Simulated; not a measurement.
W2CH2O2:
```
CELL_PARAMETERS angstrom
      2.91580     0.00000     0.00000
     -1.45790     2.52516     0.00000
      0.00000     0.00000    42.00000
ATOMIC_POSITIONS crystal
  H  0.33333 0.66667 0.40924
  O  0.33333 0.66667 0.43273
  W  0.66667 0.33333 0.46803
  C  0.00000 0.00000 0.50000
  W  0.33333 0.66667 0.53197
  O  0.66667 0.33333 0.56727
  H  0.66667 0.33333 0.59076
```
Free-standing layer in the xy plane with vacuum along z and no interaction between images.

Relaxed with PBE. Special points in fractions of this cell's reciprocal vectors: Γ (0.000, 0.000, 0.000); M (0.500, 0.000, 0.000); K (0.333, 0.333, 0.000).

Problem. List the band energies nearest the Fermi level at these points for PBE with spin–orbit coupling in a plane-wave PAW code.

Solution. In eV from the Fermi level; about four levels below and three above (degenerate sets whole), none deeper than 8.9 eV; points with the same levels are listed once.

```json
[
 {"k": "Γ", "below": "-0.06 -0.06 -0.05 -0.05", "above": "0.16 0.16 0.36 0.36"},
 {"k": "M", "below": "-3.82 -3.82 -1.28 -1.28", "above": "1.71 1.71 2.12 2.12"},
 {"k": "K", "below": "-0.47 -0.47 -0.06 -0.06", "above": "0.23 0.23 1.24 1.24"}
]
```

Space group P-3m1 (M2XT2 MXene (fcc sites)-type). The layer was typed in or built on a layer type; whether it exists free-standing was not checked. The PBE relaxation kept the symmetry of its start; its stability against distortions is not shown here. The run is not spin-polarised. No Hubbard U is applied.

Potentials: the later of the program's two PAW sets.
